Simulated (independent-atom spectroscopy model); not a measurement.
# Hf₂Si: photoelectron survey

Material: Hf₂Si, density 11.539 g/cm³ (from a DFT-relaxed cell). Peak areas are calculated for a homogeneous solid (computed cross sections, dipole angular factors, TPP-2M paths, tabulated binding energies of the elements, no chemical shifts). The TPP-2M gap parameter is set to 0, which shortens the paths if the solid is an insulator. Listed are full shells bound by more than 14 eV, with kinetic energy above 150 eV and area above 1 % of the strongest (a doublet is listed only if both partners pass the cuts on binding and kinetic energy, and then whole if its stronger partner passes 1 %); Auger lines and the 2s levels of N, O and F are left out, and shallow levels are bands in real solids.

Conditions: photon energy 1486.7 eV, 60° between source and analyser.

Peaks as binding energy (eV) (assignment, relative intensity): 14.2 (Hf 4f7/2, 51.6), 15.9 (Hf 4f5/2, 40.7), 29.9 (Hf 5p3/2, 8.9), 38.0 (Hf 5p1/2, 4.1), 64.2 (Hf 5s, 4.4), 99.2 (Si 2p3/2, 3.2), 99.8 (Si 2p1/2, 1.6), 149.7 (Si 2s, 5.8), 211.5 (Hf 4d5/2, 100.0), 220.0 (Hf 4d3/2, 68.6), 380.7 (Hf 4p3/2, 50.9), 438.2 (Hf 4p1/2, 20.5), 538.0 (Hf 4s, 16.9).

Question: How do the shares of the listed intensity compare with the atomic fractions?

Answer: Hf: 97.2 % of the intensity, 66.7 % of the atoms; Si: 2.8 % of the intensity, 33.3 % of the atoms. Subshell cross sections and mean free paths differ from peak to peak.
